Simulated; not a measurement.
### Question
Monolayer W$_{2}$CCl$_{2}$ (M2XT2 MXene (hcp sites)-type, P-3m1 in the vacuum cell, 5 atoms) is relaxed with PBE (plane waves, PAW). What in-plane lattice and thickness result?

### Answer
a = 3.119 Å; 6.12 Å between the outermost nuclei.

Electronic character: metallic. Work function: 4.39 eV. Gap with spin–orbit coupling: none. Highest zone-centre frequency: 598 cm⁻¹. Dynamical stability at Γ: no clearly imaginary mode.

The layer was typed in or built on a layer type; whether it exists free-standing was not checked. The cell was relaxed with PBE under the symmetry of its start. No spin polarisation was allowed. As this level gives no gap, phonon frequencies hold no LO–TO term and depend on the k-mesh and smearing (Fermi–Dirac, 0.1 eV here). Spin–orbit coupling is left out wherever it is not named.

Potentials: the later of the program's two PAW sets.
